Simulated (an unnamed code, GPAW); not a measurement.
Given: the input of a run of GPAW 26.7.0 (ASE script) on Fe2Si. The cell comes from a database or a generator and needn't be the stable form of this composition.

run.py

```python
from ase import Atoms
from ase.dft.bandgap import bandgap
from ase.io import write
from ase.units import GPa
from gpaw import GPAW, PW, setup_paths

setup_paths.insert(0, '.')

atoms = Atoms(['Fe', 'Fe', 'Si'],
              cell=[[-1.347484, 1.347484, 4.452568],
                    [1.347484, -1.347484, 4.452568],
                    [1.347484, 1.347484, -4.452568]],
              scaled_positions=[[0.660368, 0.660368, 0.0],
                                [0.339632, 0.339632, 0.0],
                                [0.0, 0.0, 0.0]],
              pbc=True)
atoms.set_initial_magnetic_moments([3.0, 3.0, 0.0])

calc = GPAW(mode=PW(600),
            xc='PBEsol',
            kpts={'size': (14, 14, 14), 'gamma': True},
            occupations={'name': 'fermi-dirac', 'width': 0.05},
            nbands=23,
            convergence={'density': 1e-05, 'energy': 1e-05},
            maxiter=150,
            txt='gpaw.txt')
atoms.calc = calc
energy = atoms.get_potential_energy()
forces = atoms.get_forces()
stress = atoms.get_stress()
calc.write('gs.gpw')
write('result.traj', atoms)
print(f'Energy: {energy:.6f} eV')
print('Forces (eV/A):')
print(forces.round(4))
print('Stress (GPa):', (stress / GPa).round(3))
print('Moments:', calc.get_magnetic_moments().round(3))
print('Fermi level:', round(calc.get_fermi_level(), 4), 'eV')
print(f'Gap: {bandgap(calc)[0]:.4f} eV, direct: {bandgap(calc, direct=True)[0]:.4f} eV')
```

Potentials or basis: PAW data sets generated in the run's folder for this functional, pw.

The run is started by

```bash
$ gpaw-setup -f PBEsol Fe Si
$ OMP_NUM_THREADS=1 python run.py
```

Translate it to the unnamed code. Potentials or basis there: unnamed-code PAW, cutoff 420 eV.

As run (cutoffs and basis follow the program's own potentials, and thresholds, step limits or extra output files can differ):

input.yaml

```yaml
crystal:
  lattice:
    - [-1.347484, 1.347484, 4.452568]
    - [1.347484, -1.347484, 4.452568]
    - [1.347484, 1.347484, -4.452568]
  atoms:
    - { symbol: Fe, position: [0.660368, 0.660368, 0.0], spin: 3.0 }
    - { symbol: Fe, position: [0.339632, 0.339632, 0.0], spin: 3.0 }
    - { symbol: Si, position: [0.0, 0.0, 0.0] }
hamiltonian:
  xc: pbesol
  pseudopotentials: { kind: paw }
magnetization:
  spin_polarized: true
kpoints:
  mp_grid: { grid: [14, 14, 14] }
scf:
  occupations: { method: fermi_dirac, width: 0.05 }
output:
  forces: true
  stress: true
  eigenvalues: true
```

Potentials or basis: unnamed-code PAW.

The run is started by

```console
$ dft run input.yaml --threads 1 --pin off --max-ram 3584MiB --backend cpu --events-out ev --progress --plain --runs-dir out
```

Both were run:

|  | GPAW | unnamed code |
| --- | --- | --- |
| Pressure | -5.4 GPa | -8.5 GPa |
| Largest force | 0.145 eV/Å | 0.110 eV/Å |
| Net moment | 2.35 μB per cell | 2.35 μB per cell |

The unnamed code's pressure holds a Pulay term of +0.09 GPa for its cutoff of 420 eV, which the other run lacks.

The potentials hold 20 and 36 valence electrons a cell.

The unnamed code's potentials were made for PBE.

Where the unnamed code's input types no cutoff or centring, it takes its own default and a Γ-centred mesh.

The magnetic state is the one that the start led to; the real crystal's order can differ.

The two runs disagree by more than potentials and bases usually give (in gap, levels, pressure or energy); the cause wasn't traced.

Pressure is positive in compression.

Wall time of the runs with 3 atoms in the input: PBEsol single point in the unnamed code, 22 s on one thread of Intel Xeon at 2.3 GHz. The hosts were shared, so the times are rough. The unnamed code was a development build.
